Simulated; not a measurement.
Total density of states per atom from plane-wave PAW r²SCAN+D4, in 0.25 eV bins, energy from the Fermi level:

(E (eV), states/eV/atom): (-7.85, 0.00); (-7.60, 0.00); (-7.35, 0.00); (-7.10, 0.05); (-6.85, 0.31); (-6.60, 0.50); (-6.35, 0.23); (-6.10, 0.24); (-5.85, 0.34); (-5.60, 1.18); (-5.35, 0.29); (-5.10, 0.22); (-4.85, 0.18); (-4.60, 0.20); (-4.35, 0.25); (-4.10, 0.62); (-3.85, 0.18); (-3.60, 0.10); (-3.35, 0.20); (-3.10, 0.25); (-2.85, 0.32); (-2.60, 0.25); (-2.35, 0.27); (-2.10, 0.09); (-1.85, 0.15); (-1.60, 0.24); (-1.35, 0.22); (-1.10, 0.34); (-0.85, 0.28); (-0.60, 0.19); (-0.35, 0.16); (-0.10, 0.16); (0.15, 0.10); (0.40, 0.05); (0.65, 0.44); (0.90, 0.35); (1.15, 0.28); (1.40, 0.37); (1.65, 0.41); (1.90, 0.44); (2.15, 0.63); (2.40, 1.15); (2.65, 1.26); (2.90, 0.99); (3.15, 0.69); (3.40, 0.76); (3.65, 0.29)

Q: Which of these materials gives this?
(A) Ti2F2N, M2XT2 MXene (hcp sites)-type layer
(B) Ta2CF2, M2XT2 MXene (hcp sites)-type layer
(C) C, α-graphyne-type layer
(D) Ta2F2N, M2XT2 MXene (hcp sites)-type layer

A: B, Ta2CF2, M2XT2 MXene (hcp sites)-type layer

Space group P-3m1 (M2XT2 MXene (hcp sites)-type). The layer was typed in or built on a layer type; whether it exists free-standing was not checked. The r²SCAN+D4 relaxation kept the symmetry of its start; its stability against distortions is not shown here. No spin polarisation was allowed. Spin–orbit coupling is left out wherever it is not named.

Potentials: the later of the program's two PAW sets.
